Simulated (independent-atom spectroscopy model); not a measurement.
## X-ray reflectivity of VO₂ / CuO / In₂O₃ / TiSi₂ / GaN

Model calculation of the specular X-ray reflectivity by Parratt recursion with Névot-Croce roughness and Henke factors; no beam divergence or background; θ is the grazing angle of incidence, not 2θ. Photon energy 8047.8 eV; layers from the top.

| layer | density (g/cm³) | thickness (nm) | roughness of its top (nm) |
| --- | --- | --- | --- |
| VO₂ | 4.33 | 9.3 | 0.51 |
| CuO | 5.77 | 52.1 | 0.18 |
| In₂O₃ | 6.46 | 1.75 | 0.1 |
| TiSi₂ | 3.74 | 11.3 | 0.35 |
| GaN | 6.15 | substrate | 0.86 |

(θ (°), log₁₀ R): (0.060, -0.01), (0.070, -0.01), (0.080, -0.01), (0.090, -0.02), (0.100, -0.02), (0.110, -0.02), (0.120, -0.02), (0.130, -0.02), (0.140, -0.03), (0.150, -0.03), (0.160, -0.03), (0.170, -0.03), (0.180, -0.04), (0.190, -0.04), (0.200, -0.04), (0.210, -0.05), (0.220, -0.05), (0.230, -0.06), (0.240, -0.06), (0.250, -0.07), (0.260, -0.08), (0.270, -0.09), (0.280, -0.10), (0.290, -0.11), (0.300, -0.13), (0.310, -0.17), (0.320, -0.25), (0.330, -0.61), (0.340, -0.72), (0.350, -1.40), (0.360, -1.07), (0.370, -1.09), (0.380, -2.56), (0.390, -1.30), (0.400, -1.18), (0.410, -1.73), (0.420, -2.37), (0.430, -1.50), (0.440, -1.40), (0.450, -1.62), (0.460, -1.92), (0.470, -1.87), (0.480, -1.76), (0.490, -1.72), (0.500, -1.70), (0.510, -1.72), (0.520, -1.87), (0.530, -2.17), (0.540, -2.14), (0.550, -1.84), (0.560, -1.71), (0.570, -1.82), (0.580, -2.25), (0.590, -2.95), (0.600, -2.27), (0.610, -1.92), (0.620, -1.88), (0.630, -2.11), (0.640, -2.81), (0.650, -3.46)

The reflectivity stays below one half from 0.33° on. Away from its ends the grid shows 6 minima deeper than 0.02 in log₁₀ R, and log₁₀ R is -3.5 at 0.65°.
